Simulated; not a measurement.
Q: Each is relaxed and computed with LDA (plane waves, PAW). Which is the only one that LDA leaves without a band gap?
A. InSb, zinc blende
B. BeSe, zinc blende
C. InP, zinc blende
D. K3SbS4, Cmc2_1 (Pearson symbol oS32)

A: A, InSb, zinc blende. InSb: no gap (an LDA failure: real InSb is a narrow-gap semiconductor); InP: gap 0.58 eV (direct); K3SbS4: gap 2.08 eV (direct); BeSe: gap 2.40 eV (indirect). Standing as an ambient phase not checked: K3SbS4, Cmc2_1 (Pearson symbol oS32). All cells were relaxed under the symmetry of their starts (and spin orders); stability against distortions was not tested throughout. Scalar-relativistic: spin–orbit coupling is off unless named, which matters more the heavier the elements.

Potentials: the later of the program's two PAW sets.
